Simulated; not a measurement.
Co2SiB2 (Cmmm), relaxed with r²SCAN (plane waves, PAW): a = 2.973 Å, b = 10.361 Å, c = 2.723 Å, α = 90.00°, β = 90.00°, γ = 90.00°.

* **ΔH_f (eV/atom)**: -0.07

Question: The same phase is relaxed and computed with PBE in the same code. What are the cell and these values now?

Answer: a = 3.006 Å, b = 10.464 Å, c = 2.734 Å, α = 90.00°, β = 90.00°, γ = 90.00°.

- ΔH_f (eV/atom): -0.16

Typed or built starts, not in the databases checked: Co2SiB2, Cmmm (Si on 2a, Co on 4j, B on 4i). Began spin-polarised and lost the moments: Co2SiB2, Cmmm (Si on 2a, Co on 4j, B on 4i) with r²SCAN; Co2SiB2, Cmmm (Si on 2a, Co on 4j, B on 4i) with PBE. All cells were relaxed under the symmetry of their starts (and spin orders); stability against distortions was not tested throughout.

Potentials: the later of the program's two PAW sets.

The program is a plane-wave DFT code.

Formation energies count from the lowest solids of the elements computed at the same level, not from gases.
